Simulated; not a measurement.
YbSi$_{2}$Pt$_{2}$ in space group I4/mmm (No. 139; Pt on 4d, Si on 4e, Yb on 2a), DFT-PBE with PAW potentials, all energies at zero smearing, with the estimated change up to a 700 eV cutoff added, with one set of potentials and settings (totals compare only within such a set). Cell of 5 atoms (2 Pt, 2 Si, 1 Yb): -40117.343 eV.

| element | reference phase | E (eV/atom) |
|---|---|---|
| Pt | Fm-3m, 1 atoms in the cell | -12523.0127 |
| Si | Fd-3m, 2 atoms in the cell | -635.8096 |
| Yb | Fm-3m, 1 atoms in the cell | -13795.0278 |

Formation energy per atom, worked out: (-40117.343 − 2×(-12523.0127) − 2×(-635.8096) − 1×(-13795.0278))/5 = -0.934 eV/atom (-90 kJ per mol of atoms), at 0 K, without zero-point energy or fitted corrections.

The workflow started from an entry of the Crystallography Open Database (COD). Its standing as an ambient phase is unchecked. Symmetry was held in the PBE relaxation; its stability against distortions is not shown here. The workflow began spin-polarised and lost its moments. The 4f shell is in the valence. No Hubbard U is applied. The references are the lowest solids computed at this level, not always the standard phases. Scalar-relativistic: spin–orbit coupling is off unless named, which matters more the heavier the elements.

Potentials: the later of the program's two PAW sets.
